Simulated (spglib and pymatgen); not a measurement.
Simulated powder pattern, Fe Kα, λ = 1.93735 Å (kinematic, ideal powder, no thermal factors, no anomalous dispersion; the 14 strongest lines at most, above 1 %, up to 2θ = 90°):

```json
[
 {"2θ (°)": "32.48", "I/Imax (%)": "9.8"},
 {"2θ (°)": "46.59", "I/Imax (%)": "7.7"},
 {"2θ (°)": "57.94", "I/Imax (%)": "100"},
 {"2θ (°)": "68.02", "I/Imax (%)": "46"},
 {"2θ (°)": "77.41", "I/Imax (%)": "3.3"},
 {"2θ (°)": "86.48", "I/Imax (%)": "2.5"}
]
```

Question: Pick the candidate that matches the pattern.
A. SiNi3, Pm-3m (No. 221), a = b = c = 3.4637 Å, α = β = γ = 90.00°
B. Si2Ni, Fm-3m (No. 225), a = b = c = 5.3863 Å, α = β = γ = 90.00°
C. CoSi2, Fm-3m (No. 225), a = b = c = 5.3128 Å, α = β = γ = 90.00°
D. Mg2Si, Fm-3m (No. 225), a = b = c = 6.3396 Å, α = β = γ = 90.00°

Answer: A, SiNi3, Pm-3m (No. 221), a = b = c = 3.4637 Å, α = β = γ = 90.00°

Other candidates: Si2Ni, DFT-relaxed, Materials Project mp-2291; CoSi2, DFT-relaxed, Materials Project mp-2379; Mg2Si, DFT-relaxed, Materials Project mp-1367.

Structure: Materials Project mp-828, relaxed with DFT. Analysis: spglib and pymatgen, 0.01 Å.
